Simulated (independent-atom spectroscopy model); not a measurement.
# X-ray reflectivity of NiO / AlAs / Fe / WS₂ / Al₂O₃

Simulated: specular X-ray reflectivity by Parratt recursion with Névot-Croce roughness and Henke factors; no beam divergence or background; θ is the grazing angle of incidence, not 2θ. Photon energy 6930.3 eV; layers from the top.

```csv
layer,density (g/cm³),thickness (nm),roughness of its top (nm)
NiO,5.71,12.8,0.12
AlAs,3.46,3.48,0.44
Fe,7.62,2.96,0.65
WS₂,6.72,1.68,0.41
Al₂O₃,3.95,substrate,0.56
```

(θ (°), log₁₀ R): (0.100, 0.00), (0.150, -0.01), (0.200, -0.01), (0.250, -0.02), (0.300, -0.02), (0.350, -0.07), (0.400, -0.47), (0.450, -0.87), (0.500, -0.86), (0.550, -1.33), (0.600, -3.21), (0.650, -1.65), (0.700, -1.39), (0.750, -1.51), (0.800, -1.97), (0.850, -3.22), (0.900, -2.79), (0.950, -2.32), (1.000, -2.32), (1.050, -2.56), (1.100, -2.93), (1.150, -3.21), (1.200, -3.33), (1.250, -3.43), (1.300, -3.38), (1.350, -3.24), (1.400, -3.22), (1.450, -3.35), (1.500, -3.58), (1.550, -3.68), (1.600, -3.65), (1.650, -3.71), (1.700, -3.93), (1.750, -4.07), (1.800, -3.86), (1.850, -3.69), (1.900, -3.70), (1.950, -3.89), (2.000, -4.25), (2.050, -4.53), (2.100, -4.34), (2.150, -4.14), (2.200, -4.06), (2.250, -4.08), (2.300, -4.18), (2.350, -4.39), (2.400, -4.68), (2.450, -4.74), (2.500, -4.51), (2.550, -4.36), (2.600, -4.37), (2.650, -4.51), (2.700, -4.70), (2.750, -4.78), (2.800, -4.74), (2.850, -4.75), (2.900, -4.81), (2.950, -4.85), (3.000, -4.80), (3.050, -4.75)

The reflectivity stays below one half from 0.4° on. Away from its ends the grid shows 9 minima deeper than 0.02 in log₁₀ R, and log₁₀ R is -4.8 at 3.05°.
